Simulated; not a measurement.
Free-standing sheets of Se, β-tellurene-type layer and NiSb2Te4, MnBi2Te4-type layer are relaxed with the unnamed program at the r²SCAN+D4 level (PAW). Aligned at the vacuum level, what band offsets and what type of junction result?

Se: VBM -5.32, CBM -3.70 eV; NiSb2Te4: VBM -4.35, CBM -4.13 eV. Valence offset 0.96 eV (NiSb2Te4 higher), conduction offset 0.44 eV (NiSb2Te4 lower): type I (straddling).

Natural alignment of Kohn–Sham levels: no interface dipole, strain or quasiparticle shift.

Spin orders computed, not proven ground states: NiSb2Te4, MnBi2Te4-type layer ferromagnetic. All cells were relaxed under the symmetry of their starts (and spin orders); stability against distortions was not tested throughout. Scalar-relativistic: spin–orbit coupling is off unless named, which matters more the heavier the elements. Constructed layers (a layer type filled with these elements): Se, β-tellurene-type layer; NiSb2Te4, MnBi2Te4-type layer.

Potentials: the later of the program's two PAW sets.

Edges and masses are those of Kohn–Sham bands, whose gap is no quasiparticle gap.
